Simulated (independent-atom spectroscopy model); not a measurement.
Angle-resolved photoemission from 0.32 nm In₂O₃ on MgO

Simulated: angle-resolved photoelectron peak ratio of a uniform film on a substrate, with effective attenuation lengths from TPP-2M inelastic mean free paths (nominal band gaps) corrected for elastic scattering by the single-scattering albedo, Dirac-Hartree-Slater cross sections, magic-angle geometry in the dipole approximation. Angles are from the surface normal. Film In₂O₃ (6.61 g/cm³) on MgO (3.58 g/cm³), photon energy 1486.7 eV, peaks In 3d5/2 (film) and Mg 1s (substrate).

Attenuation lengths: 1.58 nm for the film peak in the film, 0.460 nm for the substrate peak in the film and 0.545 nm in the substrate.

The ratio is R = R∞·[1 − exp(−d/(L_f cos θ))]/exp(−d/(L_s cos θ)), with L_f and L_s the first two lengths and R∞ = 1.779 the ratio of the bulk signals, which holds the third.

```
emission angle (°)  film/substrate ratio
                 0                 0.653
                10                 0.669
                20                 0.722
                30                 0.827
                40                  1.02
                45                  1.18
                50                  1.42
                55                  1.78
```
